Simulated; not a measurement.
The calculation used DFT PBE, scalar-relativistic, plane waves, PAW. Plane waves to 420 eV, a 12×12×4 mesh through Γ for the 8-atom cell and 0.10 eV Gaussian smearing; no spin polarisation.

The zero of energy is the elements' standard structures at the same level; no fitted shifts are applied.

Task: Find a candidate hexagonal metal with formula Mg3Au, with a formation energy near −0.40 eV/atom and a density near 5.46 g/cm³, in a cell of 8 atoms.

Result: Mg3Au, space group P6_3/mmc (No. 194). Around Mg on a site of symmetry 3m lie 1 Au at 2.80 Å, 7 Mg at 2.97–3.10 Å and 3 Au at 3.10 Å; around Mg on a site of symmetry -6m2 lie 3 Au at 2.72 Å and 6 Mg at 3.10 Å; around Au lie 5 Mg at 2.72–2.80 Å and 6 Mg at 3.10 Å.

```
Mg Au
1.0
     4.70416    0.00000    0.00000
    -2.35208    4.07392    0.00000
     0.00000    0.00000    8.56511
Mg Au
6 2
Direct
  0.33333 0.66667 0.92356
  0.66667 0.33333 0.42356
  0.00000 0.00000 0.25000
  0.00000 0.00000 0.75000
  0.33333 0.66667 0.57644
  0.66667 0.33333 0.07644
  0.66667 0.33333 0.75000
  0.33333 0.66667 0.25000
```

| Quantity | Value |
| --- | --- |
| Volume per atom | 20.52 Å³ |
| Density | 5.46 g/cm³ |
| Formation energy | −0.40 eV/atom |
| Gap on the 12×12×4 mesh of the 8-atom cell | 0 eV (a metal) |

The cell was reached from a generator's guess, though it ends in a space group that the part of the Crystallography Open Database at hand lists for this formula. The answer needn't be unique; the calculation gave this one.

Spin–orbit coupling, which can matter for Au, is left out. A later test with randomly moved atoms came back to the same energy, though modes that don't fit the test's cell weren't probed.

Time and hardware: 3 of the runs behind this (PBE cell relaxation; inputs of 8 atoms) needed 15 to 63 s of wall time each, on one thread of AMD EPYC 7R43 (Zen 3). Launch command: `dft run input.yaml --threads 1 --pin off --max-ram 2560MiB --backend cpu --events-out ev --progress --plain --runs-dir out`. The hosts were shared, and the program was a development build.
